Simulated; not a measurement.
Mg₃ZnO₄ in space group Cmmm (No. 65; Pearson symbol oS16) at seven volumes, the unnamed program at the PBEsol level (PAW), shape and atoms relaxed at each. One row is withheld.

```json
[
 {"V (Å³/atom)": "8.592", "P (GPa)": "18.92", "gap on the k-mesh (eV)": "4.05"},
 {"V (Å³/atom)": "8.875", "P (GPa)": "11.59", "gap on the k-mesh (eV)": "3.80"},
 {"V (Å³/atom)": "9.158", "P (GPa)": "5.34", "gap on the k-mesh (eV)": "3.56"},
 {"V (Å³/atom)": "9.441", "P (GPa)": "0.00", "gap on the k-mesh (eV)": "3.33"},
 {"V (Å³/atom)": "9.725", "P (GPa)": "?", "gap on the k-mesh (eV)": "?"},
 {"V (Å³/atom)": "10.008", "P (GPa)": "-8.47", "gap on the k-mesh (eV)": "2.92"},
 {"V (Å³/atom)": "10.291", "P (GPa)": "-11.81", "gap on the k-mesh (eV)": "2.74"}
]
```

### Question
Fit the shown pressures and predict the withheld one.

### Answer
P = (3/2)B₀(x^(7/2) − x^(5/2))[1 + (3/4)(B′ − 4)(x − 1)] with x = (V₀/V)^(2/3). Least squares on the six rows gives V₀ = 9.441 Å³/atom, B₀ = 164 GPa, B′ = 4.23. At V = 9.725, x = 0.9804 and P = -4.57 GPa. The run itself gave -4.56 GPa.

### Question
Do the same for the gap.

### Answer
A parabola in y = ln(V/V₀) gives E_g = 3.33 + (-7.3)y + (4)y² eV; at y = 0.0296 that is 3.12 eV. The run gave 3.12 eV.

The first step of the workflow began from a Materials Project structure, measured or hypothetical; the Crystallography Open Database copy checked does not list it. With Mg and Zn taken as one species the cell has the higher symmetry Fm-3m, so it may be an ordered model of a mixed-site phase. Whether it is the stable phase at ambient conditions was not checked. Symmetry was held in the PBEsol relaxation; of distortions, only those at the zone centre were tested.

Potentials: the later of the program's two PAW sets.
